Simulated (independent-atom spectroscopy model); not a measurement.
Line intensities are computed for a thin foil, without absorption or detector efficiency. Only a fixed set of main lines is modelled (Kα, Kβ; from Sc Lℓ, Lη, Lα, Lβ1-4,6,15, Lγ1-3; from Gd Mα and Mβ, which are rough), and Siegbahn partners within 80 eV are merged at their weighted mean. Lines under 0.5 % are left out. Conditions: 60 keV beam, spectrum up to 20 keV.

Question: Every element of the compound shows at least one peak. Which elements are present, and in what ratio?

```
energy (keV)  relative intensity
       0.183                36.1
       0.525               100.0
       1.293                0.81
       1.481                18.9
       1.526                 8.1
       1.598                 1.1
       3.313                50.1
       3.590                 5.8
      11.908                 8.8
      13.290                 1.3
```

In this model the signal per atom, relative to the largest, is 0.319 for the peak at 0.183, 0.530 for the peak at 0.525, 1.00 for the peak at 1.481, 0.885 for the peak at 3.313.

Answer: K₃B₆BrO₁₀. Assignments: 0.183 B Kα1,2, 0.525 O Kα1,2, 1.293 Br Lℓ, 1.481 Br Lα1,2, 1.526 Br Lβ1, 1.598 Br Lβ3,4, 3.313 K Kα1,2, 3.590 K Kβ1,3, 11.908 Br Kα1,2, 13.290 Br Kβ1,3. Intensity over signal per atom gives B 36.1/0.319 ≈ 110, O 100.0/0.530 ≈ 190, Br 18.9/1.00 ≈ 19, K 50.1/0.885 ≈ 57, in the ratio 6 : 10 : 1 : 3.
